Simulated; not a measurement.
ScPt3 (I4/mmm), relaxed with PBEsol (plane waves, PAW): a = 3.943 Å, b = 3.943 Å, c = 8.062 Å, α = 90.00°, β = 90.00°, γ = 90.00°.

```
Property        Value
--------------  -----
ΔH_f (eV/atom)  -0.91
```

### Question
The same phase is relaxed and computed with PBE in the same code. What are the cell and these values now?

### Answer
a = 3.998 Å, b = 3.998 Å, c = 8.177 Å, α = 90.00°, β = 90.00°, γ = 90.00°.

* **ΔH_f (eV/atom)**: -0.90

Constructed cells (a structure type filled with these elements, in neither database checked): ScPt3, I4/mmm (Pt on 2b, Pt on 4d, Sc on 2a). All cells were relaxed under the symmetry of their starts (and spin orders); stability against distortions was not tested throughout. Named crystals with no word on spin ran without spin polarisation. Spin–orbit coupling is left out wherever it is not named.

Potentials: the earlier of the program's two PAW sets. The files were generated under PBE; for other functionals the program regenerates the frozen cores, and for LDA and PBEsol the local potential too.

The program is a plane-wave DFT code.

Formation energies count from the lowest solids of the elements computed at the same level, not from gases.
